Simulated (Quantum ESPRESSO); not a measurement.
Field gradients of Cd(HO)2 from PBE PAW (JTH datasets; density from pw.x of a modified build of Quantum ESPRESSO, gradients reconstructed from it by a script), 30 Ha, k-mesh 7×7×5 through Γ:

```xyz
5
Lattice="3.5507 0.0000 0.0000 -1.7753 3.0750 0.0000 0.0000 0.0000 4.5501" Properties=species:S:1:pos:R:3 pbc="T T T"
Cd     0.0000     0.0000     0.0000
H      1.7753     1.0250     2.4797
H      0.0000     2.0500     2.0704
O      1.7753     1.0250     3.4535
O      0.0000     2.0500     1.0966
```
The cell was made here from a computed Materials Project entry: strained by -2 % along the unique axis and by +1 % across it, atoms relaxed (PBE without dispersion, pw.x of Quantum ESPRESSO, symmetry kept). The parent is Cd(HO)2 in P-3m1; whether this form has been observed was not checked. Stability against distortions was not tested.

Vzz is the sum of three terms, each taken along its main axis: the smooth valence density, the ions (nucleus and frozen core) with the augmentation charges of all other spheres, and the all-electron minus smooth density in the atom's own sphere. The split hangs on the datasets.  Cores are frozen. Against all-electron runs on small test molecules, this scheme's |Vzz| missed by −3 to +1 % on H, −2 to +6 % on O. Cd had no test against all-electron runs.

```
site            smooth valence density  ions and other spheres  own sphere  Vzz (a.u.)
--------------  ----------------------  ----------------------  ----------  ----------
Cd (atom 1)                      0.135                  -0.151         ___         ___
H (atoms 2, 3)                  -1.361                   1.791         ___         ___
O (atoms 4, 5)                   0.001                   0.270         ___         ___
```

**Question.** Some entries are withheld; supply them.

**Answer.** 
- Cd (atom 1), own sphere: 0.492
- Cd (atom 1), Vzz (a.u.): 0.475
- H (atoms 2, 3), own sphere: -0.004
- H (atoms 2, 3), Vzz (a.u.): 0.426
- O (atoms 4, 5), own sphere: 0.836
- O (atoms 4, 5), Vzz (a.u.): 1.107
